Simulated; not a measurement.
# Cs2YTlI6 (Fm-3m), kick along a soft mode, then relaxed

Theory: DFT PBE+D3(BJ), scalar-relativistic, plane waves, PAW. The runs took a 420 eV cutoff, a Γ-centred 4×4×4 mesh and Gaussian smearing (0.05 eV). Spin–orbit coupling is left out, which can shift energies with elements as heavy as these. No spin polarisation. Energies are free energies at this smearing, counted from the undisturbed cell; pressure is positive in compression.

The undisturbed cell (relaxed at this level; it needn't be the usual structure):

```
Cs Y Tl I
1.0
     0.00000    6.29511    6.29511
     6.29511    0.00000    6.29511
     6.29511    6.29511    0.00000
Cs Y Tl I
2 1 1 6
Direct
  0.75000 0.75000 0.75000
  0.25000 0.25000 0.25000
  0.00000 0.00000 0.00000
  0.50000 0.50000 0.50000
  0.76210 0.23790 0.23790
  0.23790 0.23790 0.76210
  0.23790 0.76210 0.76210
  0.23790 0.76210 0.23790
  0.76210 0.23790 0.76210
  0.76210 0.76210 0.23790
```

The atoms are moved along a zone-centre mode of 25i cm⁻¹ (Å):

| atom | ux | uy | uz |
| --- | --- | --- | --- |
| Cs1 | 0.000 | 0.000 | 0.000 |
| Cs2 | 0.000 | 0.000 | 0.000 |
| Y3 | 0.000 | 0.000 | 0.000 |
| Tl4 | 0.000 | 0.000 | 0.000 |
| I5 | 0.000 | 0.150 | 0.000 |
| I6 | 0.000 | 0.000 | 0.000 |
| I7 | 0.000 | -0.150 | 0.000 |
| I8 | -0.150 | 0.000 | 0.000 |
| I9 | 0.150 | 0.000 | 0.000 |
| I10 | 0.000 | 0.000 | 0.000 |

Cell and atoms are then relaxed.

Question: Does the relaxation return to the undisturbed structure?

Answer: No. It ends 24.9 meV/atom below it. The final space group reads I4/m (tolerance 0.01 Å) and the volume changes by -3.43 %.

Final structure:

```
CELL_PARAMETERS angstrom
0.00000 6.10926 6.45452
6.10926 0.00000 6.45452
6.10926 6.10926 0.00000
ATOMIC_POSITIONS crystal
Cs 0.75000 0.75000 0.75000
Cs 0.25000 0.25000 0.25000
Y 0.00000 0.00000 0.00000
Tl 0.50000 0.50000 0.50000
I 0.83847 0.16153 0.30793
I 0.23517 0.23517 0.76483
I 0.16153 0.83847 0.69207
I 0.30793 0.69207 0.16153
I 0.69207 0.30793 0.83847
I 0.76483 0.76483 0.23517
```

The relaxation, step by step (energy from the first step; small jumps at an unchanged geometry come where the plane waves are selected anew for the new cell):

| step | ΔE (meV/atom) | largest force component (eV/Å) | pressure (GPa) |
| --- | --- | --- | --- |
| 1 | 0.0 | 0.043 | -0.03 |
| 2 | -0.4 | 0.050 | -0.01 |
| 3 | -1.0 | 0.056 | -0.01 |
| 4 | -6.9 | 0.090 | -0.07 |
| 5 | -14.4 | 0.081 | -0.14 |
| 6 | -20.9 | 0.042 | -0.07 |
| 7 | -22.5 | 0.079 | -0.03 |
| 8 | -23.7 | 0.015 | 0.02 |
| 9 | -23.7 | 0.002 | -0.01 |
| 10 | -23.6 | 0.002 | -0.01 |

Frames along the relaxation (Å, eV/Å):

```xyz
10
Lattice="0.000 6.295 6.295 6.295 0.000 6.295 6.295 6.295 0.000" Properties=species:S:1:pos:R:3:forces:R:3 pbc="T T T" step=1
Cs    9.443    9.443    9.443    0.000    0.000    0.000
Cs    3.148    3.148    3.148    0.000    0.000    0.000
Y     0.000    0.000    0.000    0.000    0.000    0.000
Tl    6.295    6.295    6.295    0.000    0.000    0.000
I     2.995    6.445    6.295   -0.016    0.043    0.000
I     6.295    6.295    2.995    0.000    0.000   -0.007
I     9.595    6.145    6.295    0.016   -0.043    0.000
I     6.145    2.995    6.295   -0.043   -0.016    0.000
I     6.445    9.595    6.295    0.043    0.016    0.000
I     6.295    6.295    9.595    0.000    0.000    0.007
10
Lattice="0.000 6.291 6.297 6.291 0.000 6.297 6.291 6.291 0.000" Properties=species:S:1:pos:R:3:forces:R:3 pbc="T T T" step=2
Cs    9.437    9.437    9.445    0.000    0.000    0.000
Cs    3.146    3.146    3.148    0.000    0.000    0.000
Y     0.000    0.000    0.000    0.000    0.000    0.000
Tl    6.291    6.291    6.297    0.000    0.000    0.000
I     2.991    6.463    6.297    0.000    0.050    0.000
I     6.291    6.291    2.995    0.000    0.000    0.002
I     9.591    6.120    6.297    0.000   -0.050    0.000
I     6.120    2.991    6.297   -0.050    0.000    0.000
I     6.463    9.591    6.297    0.050    0.000    0.000
I     6.291    6.291    9.598    0.000    0.000   -0.002
10
Lattice="0.000 6.289 6.298 6.289 0.000 6.298 6.289 6.289 0.000" Properties=species:S:1:pos:R:3:forces:R:3 pbc="T T T" step=3
Cs    9.433    9.433    9.448    0.000    0.000    0.000
Cs    3.144    3.144    3.149    0.000    0.000    0.000
Y     0.000    0.000    0.000    0.000    0.000    0.000
Tl    6.289    6.289    6.298    0.000    0.000    0.000
I     2.990    6.485    6.298   -0.002    0.056    0.000
I     6.289    6.289    2.996    0.000    0.000   -0.001
I     9.587    6.093    6.298    0.002   -0.056    0.000
I     6.093    2.990    6.298   -0.056   -0.002    0.000
I     6.485    9.587    6.298    0.056    0.002    0.000
I     6.289    6.289    9.601    0.000    0.000    0.001
10
Lattice="0.000 6.269 6.312 6.269 0.000 6.312 6.269 6.269 0.000" Properties=species:S:1:pos:R:3:forces:R:3 pbc="T T T" step=4
Cs    9.403    9.403    9.468    0.000    0.000    0.000
Cs    3.134    3.134    3.156    0.000    0.000    0.000
Y     0.000    0.000    0.000    0.000    0.000    0.000
Tl    6.269    6.269    6.312    0.000    0.000    0.000
I     2.980    6.658    6.312   -0.041    0.090    0.000
I     6.269    6.269    3.003    0.000    0.000   -0.035
I     9.557    5.879    6.312    0.041   -0.090    0.000
I     5.879    2.980    6.312   -0.090   -0.041    0.000
I     6.658    9.557    6.312    0.090    0.041    0.000
I     6.269    6.269    9.621    0.000    0.000    0.035
10
Lattice="0.000 6.246 6.323 6.246 0.000 6.323 6.246 6.246 0.000" Properties=species:S:1:pos:R:3:forces:R:3 pbc="T T T" step=5
Cs    9.369    9.369    9.484    0.000    0.000    0.000
Cs    3.123    3.123    3.161    0.000    0.000    0.000
Y     0.000    0.000    0.000    0.000    0.000    0.000
Tl    6.246    6.246    6.323    0.000    0.000    0.000
I     2.963    6.828    6.323   -0.080    0.081    0.000
I     6.246    6.246    3.005    0.000    0.000   -0.044
I     9.528    5.664    6.323    0.080   -0.081    0.000
I     5.664    2.963    6.323   -0.081   -0.080    0.000
I     6.828    9.528    6.323    0.081    0.080    0.000
I     6.246    6.246    9.641    0.000    0.000    0.044
10
Lattice="0.000 6.199 6.343 6.199 0.000 6.343 6.199 6.199 0.000" Properties=species:S:1:pos:R:3:forces:R:3 pbc="T T T" step=6
Cs    9.298    9.298    9.515    0.000    0.000    0.000
Cs    3.099    3.099    3.172    0.000    0.000    0.000
Y     0.000    0.000    0.000    0.000    0.000    0.000
Tl    6.199    6.199    6.343    0.000    0.000    0.000
I     2.921    6.968    6.343   -0.042    0.034    0.000
I     6.199    6.199    3.002    0.000    0.000    0.007
I     9.476    5.430    6.343    0.042   -0.034    0.000
I     5.430    2.921    6.343   -0.034   -0.042    0.000
I     6.968    9.476    6.343    0.034    0.042    0.000
I     6.199    6.199    9.684    0.000    0.000   -0.007
10
Lattice="0.000 6.122 6.414 6.122 0.000 6.414 6.122 6.122 0.000" Properties=species:S:1:pos:R:3:forces:R:3 pbc="T T T" step=7
Cs    9.183    9.183    9.621    0.000    0.000    0.000
Cs    3.061    3.061    3.207    0.000    0.000    0.000
Y     0.000    0.000    0.000    0.000    0.000    0.000
Tl    6.122    6.122    6.414    0.000    0.000    0.000
I     2.869    7.071    6.414   -0.045   -0.079    0.000
I     6.122    6.122    3.027    0.000    0.000   -0.022
I     9.376    5.174    6.414    0.045    0.079    0.000
I     5.174    2.869    6.414    0.079   -0.045    0.000
I     7.071    9.376    6.414   -0.079    0.045    0.000
I     6.122    6.122    9.801    0.000    0.000    0.022
10
Lattice="0.000 6.107 6.444 6.107 0.000 6.444 6.107 6.107 0.000" Properties=species:S:1:pos:R:3:forces:R:3 pbc="T T T" step=8
Cs    9.161    9.161    9.666    0.000    0.000    0.000
Cs    3.054    3.054    3.222    0.000    0.000    0.000
Y     0.000    0.000    0.000    0.000    0.000    0.000
Tl    6.107    6.107    6.444    0.000    0.000    0.000
I     2.865    7.013    6.444    0.002   -0.015    0.000
I     6.107    6.107    3.035    0.000    0.000   -0.009
I     9.350    5.201    6.444   -0.002    0.015    0.000
I     5.201    2.865    6.444    0.015    0.002    0.000
I     7.013    9.350    6.444   -0.015   -0.002    0.000
I     6.107    6.107    9.852    0.000    0.000    0.009
10
Lattice="0.000 6.109 6.455 6.109 0.000 6.455 6.109 6.109 0.000" Properties=species:S:1:pos:R:3:forces:R:3 pbc="T T T" step=9
Cs    9.164    9.164    9.682    0.000    0.000    0.000
Cs    3.055    3.055    3.227    0.000    0.000    0.000
Y     0.000    0.000    0.000    0.000    0.000    0.000
Tl    6.109    6.109    6.455    0.000    0.000    0.000
I     2.868    7.004    6.455    0.001   -0.002    0.000
I     6.109    6.109    3.036    0.000    0.000    0.000
I     9.350    5.215    6.455   -0.001    0.002    0.000
I     5.215    2.868    6.455    0.002    0.001    0.000
I     7.004    9.350    6.455   -0.002   -0.001    0.000
I     6.109    6.109    9.873    0.000    0.000    0.000
10
Lattice="0.000 6.109 6.455 6.109 0.000 6.455 6.109 6.109 0.000" Properties=species:S:1:pos:R:3:forces:R:3 pbc="T T T" step=10
Cs    9.164    9.164    9.682    0.000    0.000    0.000
Cs    3.055    3.055    3.227    0.000    0.000    0.000
Y     0.000    0.000    0.000    0.000    0.000    0.000
Tl    6.109    6.109    6.455    0.000    0.000    0.000
I     2.868    7.004    6.455    0.001   -0.002    0.000
I     6.109    6.109    3.036    0.000    0.000    0.000
I     9.350    5.215    6.455   -0.001    0.002    0.000
I     5.215    2.868    6.455    0.002    0.001    0.000
I     7.004    9.350    6.455   -0.002   -0.001    0.000
I     6.109    6.109    9.873    0.000    0.000    0.000
```

Cost: 1 run of about 8.1 core-minutes, on Arm Neoverse V1 (shared hosts).